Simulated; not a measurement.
Input, command and steps of a relaxation.

```yaml
crystal:
  lattice:
    - [0.0, 2.7580058328, 2.7580058328]
    - [2.7580058328, 0.0, 2.7580058328]
    - [2.7580058328, 2.7580058328, 0.0]
  atoms:
    - { symbol: In, position: [0.0, 0.0, 0.0] }
    - { symbol: Ag, position: [0.5, 0.5, 0.5] }
basis:
  ecutwfc: 420
kpoints:
  mp_grid: { grid: [6, 6, 6] }
hamiltonian:
  xc: pbe
scf:
  occupations: { method: gaussian, width: 0.1 }
  lower_state_search: "off"
output:
  forces: true
  stress: true
  eigenvalues: true
relax:
  adjacent_minimum: "off"
  f_tol: 0.04
  max_steps: 70
  cell: { stress_tol: 0.4 }
```

```bash
dft run input.yaml --threads 1 --pin off --max-ram 2560MiB --backend cpu --events-out ev --progress --plain --runs-dir out
```

The calculation used an electronic-structure code, DFT PBE, scalar-relativistic, plane waves, PAW.

Of 4 frames 4 are shown, positions in Å and forces in eV/Å; the SCF threshold varies from step to step. Steps run on the plane waves of an earlier cell, with a Pulay correction in the pressure. The basis is chosen afresh for the last frame, the zero of the energies, and at times for earlier ones too; energy and pressure step there, also at an unchanged geometry.

```xyz
2
Lattice="0.0000 2.7580 2.7580 2.7580 0.0000 2.7580 2.7580 2.7580 0.0000" Properties=species:S:1:pos:R:3:forces:R:3 pbc="T T T" step=1 free_energy_over_end_meV_per_atom=100.30 pressure_GPa=11.12
In    0.0000    0.0000    0.0000    0.0000    0.0000    0.0000
Ag    2.7580    2.7580    2.7580    0.0000    0.0000    0.0000
2
Lattice="0.0000 2.8925 2.8925 2.8925 0.0000 2.8925 2.8925 2.8925 0.0000" Properties=species:S:1:pos:R:3:forces:R:3 pbc="T T T" step=2 free_energy_over_end_meV_per_atom=1.02 pressure_GPa=0.42
In    0.0000    0.0000    0.0000    0.0000    0.0000    0.0000
Ag    2.8925    2.8925    2.8925    0.0000    0.0000    0.0000
2
Lattice="0.0000 2.8983 2.8983 2.8983 0.0000 2.8983 2.8983 2.8983 0.0000" Properties=species:S:1:pos:R:3:forces:R:3 pbc="T T T" step=3 free_energy_over_end_meV_per_atom=0.81 pressure_GPa=0.13
In    0.0000    0.0000    0.0000    0.0000    0.0000    0.0000
Ag    2.8983    2.8983    2.8983    0.0000    0.0000    0.0000
2
Lattice="0.0000 2.8983 2.8983 2.8983 0.0000 2.8983 2.8983 2.8983 0.0000" Properties=species:S:1:pos:R:3:forces:R:3 pbc="T T T" step=4 free_energy_over_end_meV_per_atom=0.00 pressure_GPa=0.10
In    0.0000    0.0000    0.0000    0.0000    0.0000    0.0000
Ag    2.8983    2.8983    2.8983    0.0000    0.0000    0.0000
```

The start puts this composition into another compound's structure type, which needn't suit it. At the end the space group is Fm-3m (tolerance 0.05 Å).

The run took 4.1 s on 1 thread of Arm Neoverse V2 (shared host), peak memory 0.31 GiB.

The k mesh is coarse.